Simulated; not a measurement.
Relaxed candidate structures of La:

**A**
```xyz
3
Lattice="6.7430 0.0000 0.0000 -3.3715 5.8396 0.0000 0.0000 0.0000 3.2649" Properties=species:S:1:pos:R:3 pbc="T T T"
La     3.3715     0.0000     1.6324
La     1.6858     2.9198     1.6324
La    -1.6858     2.9198     1.6324
```

**B**
```xyz
2
Lattice="3.8137 0.0000 0.0000 -1.9068 3.3027 0.0000 0.0000 0.0000 6.0327" Properties=species:S:1:pos:R:3 pbc="T T T"
La     1.9068     1.1009     4.5245
La     0.0000     2.2018     1.5082
```

**C**
```
CELL_PARAMETERS angstrom
      6.63439     0.00000     0.00000
      0.00000     6.63439     0.00000
      0.00000     0.00000     6.63439
ATOMIC_POSITIONS crystal
  La 0.25000 0.00000 0.50000
  La 0.75000 0.00000 0.50000
  La 0.00000 0.50000 0.25000
  La 0.00000 0.50000 0.75000
  La 0.50000 0.25000 0.00000
  La 0.50000 0.75000 0.00000
  La 0.00000 0.00000 0.00000
  La 0.50000 0.50000 0.50000
```

**D**
```cif
data_La2
_chemical_formula_sum 'La2'
_space_group_name_H-M_alt 'P 1'
_space_group_IT_number 1
_cell_length_a 4.70507
_cell_length_b 4.70507
_cell_length_c 4.70507
_cell_angle_alpha 60.000
_cell_angle_beta 60.000
_cell_angle_gamma 60.000
loop_
_space_group_symop_operation_xyz
  'x, y, z'
loop_
_atom_site_label
_atom_site_type_symbol
_atom_site_fract_x
_atom_site_fract_y
_atom_site_fract_z
_atom_site_occupancy
La1 La 0.75000 0.75000 0.75000 1
La2 La 0.50000 0.50000 0.50000 1
```

Problem. Put the candidates in order of energy per atom, lowest first, for r2SCAN (plane waves to 500 eV, PAW, scalar-relativistic).

Solution. B (reference), C (+0.10 eV/atom), A (+0.74 eV/atom), D (+0.86 eV/atom)

The lowest structure calculated, Pbcm, oP8, is not among these; it lies 0.03 eV/atom below the lowest of them. Probably no minimum, since a slightly shaken restart fell lower: Pm-3n, cP8 (by 0.10 eV/atom, to Pa-3). 2 runs with a doubtful electronic state, a coarser numerical grid, an end not at rest or a source that can't be used are left out. Each run could gain symmetry but not lose that of its start, so entries can be saddle points. All of these are generated cells (placed on structure types, drawn at random, substituted or restacked) that were not matched to a known phase here. Energies are at zero temperature and pressure, without zero-point motion. No spin polarisation in the result. A magnetic state may lie lower.
